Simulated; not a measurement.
The relaxed structure here is a generated cell of Fe: the first start was made by placing the elements on the sites of a structure type, and the end was not matched to a known phase here, so it may be hypothetical. Known forms of Fe include space group No. 229.

A relaxed structure of Fe. These are r2SCAN (plane waves to 500 eV, PAW, scalar-relativistic) values and carry that method's errors.

```xyz
4
Lattice="2.5609 0.0000 0.0000 -1.2805 2.2178 0.0000 0.0000 0.0000 8.5812" Properties=species:S:1:pos:R:3 pbc="T T T"
Fe     0.0000     0.0000     0.0000
Fe     0.0000     0.0000     4.2906
Fe     0.0000     1.4786     2.1453
Fe     1.2805     0.7393     6.4359
```

**Question.** Determine the symmetry and give the standard cell with its independent sites.

**Answer.** Space group P6₃/mmc (No. 194); a = 2.5609 Å, b = 2.5609 Å, c = 8.5812 Å, α = 90.00°, β = 90.00°, γ = 120.00°

| atom | site | symmetry | x | y | z |
|---|---|---|---|---|---|
| Fe | 2a | -3m. | 0.0000 | 0.0000 | 0.0000 |
| Fe | 2c | -6m2 | 0.3333 | 0.6667 | 0.2500 |

This is the AFLOW prototype A_hP4_194_ac (A3', as in La).

**Question.** Give the shortest distances between elements (the closest pairs, up to four, under 3.6 Å).

**Answer.** Fe–Fe 2.56 Å.

```yaml
volume_per_atom: 12.18 Å³
density: 7.61 g/cm³
band_gap: zero (metallic)
Density of states at the Fermi level: about 0.85 states/eV/atom (0.05 eV Fermi–Dirac broadening, 21×21×6 k-mesh)
magnetic_moment: net 2.82 μB/atom, ferromagnetic
```

Spin state reached: ferromagnetic (net 2.82 μB/atom), from parallel starting moments; other spin orders were not run from this start. r2SCAN tends to overstate moments in metals. The program's look for a lower electronic state was skipped, cut short or left open in this run.

The run could not lose the symmetry of its start, so the end can be a saddle point.

All atoms sit on sites fixed by symmetry, so only the cell could relax.
